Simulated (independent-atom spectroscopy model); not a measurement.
# Data sheet for RbBa₄Sb₃O from an independent-atom model

Density 4.893 g/cm³ (from a DFT-relaxed cell); formula mass 1020 g/mol; mass fractions Rb 8.4 %, Ba 54.1 %, Sb 35.9 %, O 1.6 %.

**Electron mean free paths.** Calculated: TPP-2M for λ, Dirac partial waves of free atoms for elastic scattering, and the effective attenuation length L = λ(1 − 0.738 ω), ω being the single-scattering albedo. The TPP-2M gap parameter is set to 0, which shortens the paths if the solid is an insulator. Both formulas are extrapolated above 2 keV.

TPP-2M valence count per formula unit: 30; free-electron plasmon energy 10.9 eV.

```
energy (eV)  inelastic λ (nm)  elastic (nm)  transport (nm)  albedo  attenuation length (nm)
        100             0.635         0.445            1.63   0.281                    0.504
        156             0.790         0.535            1.93   0.291                    0.621
        158             0.796         0.538            1.94   0.291                    0.625
        200             0.911         0.589            2.10   0.302                    0.708
       1200              3.23          1.38            9.05   0.263                     2.60
       1400              3.65          1.50            10.9   0.251                     2.97
       3000              6.72          2.30            29.0   0.188                     5.79
      10000              18.4          4.82             166   0.100                     17.0
```

**X-ray fluorescence.** Simulated primary fluorescence of a thick homogeneous sample (Sherman equation, xraylib cascade cross sections); no secondary enhancement or detector response. Only a fixed set of main lines is modelled (Kα, Kβ; from Sc Lℓ, Lη, Lα, Lβ1-4,6,15, Lγ1-3; from Gd Mα and Mβ, which are rough), and Siegbahn partners within 80 eV are merged at their weighted mean. Lines under 1 keV or 0.3 % are left out.

Conditions: 40 keV photons, incidence 60°, take-off 40° from the surface.

| energy (keV) | assignment | relative intensity | depth (μm) |
| --- | --- | --- | --- |
| 3.604 | Sb Lα1,2 | 0.36 | 2.4 |
| 4.465 | Ba Lα1,2 | 0.67 | 2.2 |
| 4.827 | Ba Lβ1 | 0.38 | 2.4 |
| 13.375 | Rb Kα1,2 | 2.8 | 15 |
| 14.958 | Rb Kβ1,3 | 0.56 | 19 |
| 26.111 | Sb Kα2 | 33.5 | 44 |
| 26.359 | Sb Kα1 | 63.3 | 44 |
| 29.710 | Sb Kβ1,3 | 20.6 | 51 |
| 30.393 | Sb Kβ2 | 4.1 | 52 |
| 31.817 | Ba Kα2 | 53.3 | 38 |
| 32.194 | Ba Kα1 | 100.0 | 38 |
| 36.353 | Ba Kβ1,3 | 34.5 | 45 |
| 37.257 | Ba Kβ2 | 7.6 | 46 |

The depth is the 1/e sampling depth of each line in this geometry.

**Electron-excited X-ray lines.** Line intensities are computed for a thin foil, without absorption or detector efficiency. Only a fixed set of main lines is modelled (Kα, Kβ; from Sc Lℓ, Lη, Lα, Lβ1-4,6,15, Lγ1-3; from Gd Mα and Mβ, which are rough), and Siegbahn partners within 80 eV are merged at their weighted mean. Lines under 0.5 % are left out.

Conditions: 200 keV beam, spectrum up to 40 keV.

| energy (keV) | assignment | relative intensity |
| --- | --- | --- |
| 0.525 | O Kα1,2 | 13.9 |
| 1.482 | Rb Lℓ | 1.2 |
| 1.694 | Rb Lα1,2 | 28.4 |
| 1.752 | Rb Lβ1 | 12.2 |
| 1.823 | Rb Lβ3,4 | 1.7 |
| 3.188 | Sb Lℓ | 3.2 |
| 3.437 | Sb Lη | 1.1 |
| 3.604 | Sb Lα1,2 | 86.4 |
| 3.844 | Sb Lβ1 | 37.8 |
| 3.915 | Sb Lβ3,4 | 14.5 |
| 3.954 | Ba Lℓ | 3.9 |
| 3.980 | Sb Lβ6 | 0.67 |
| 4.101 | Sb Lβ2,15 | 10.9 |
| 4.331 | Ba Lη | 1.2 |
| 4.349 | Sb Lγ1 | 4.9 |
| 4.465 | Ba Lα1,2 | 100.0 |
| 4.600 | Sb Lγ2,3 | 2.9 |
| 4.827 | Ba Lβ1 | 44.6 |
| 4.897 | Ba Lβ3,4 | 17.6 |
| 4.994 | Ba Lβ6 | 0.87 |
| 5.157 | Ba Lβ2,15 | 15.8 |
| 5.531 | Ba Lγ1 | 7.2 |
| 5.804 | Ba Lγ2,3 | 4.0 |
| 13.375 | Rb Kα1,2 | 17.6 |
| 14.958 | Rb Kβ1,3 | 2.7 |
| 26.111 | Sb Kα2 | 7.6 |
| 26.359 | Sb Kα1 | 14.1 |
| 29.710 | Sb Kβ1,3 | 4.0 |
| 30.393 | Sb Kβ2 | 0.77 |
| 31.817 | Ba Kα2 | 7.2 |
| 32.194 | Ba Kα1 | 13.3 |
| 36.353 | Ba Kβ1,3 | 3.9 |
| 37.257 | Ba Kβ2 | 0.84 |
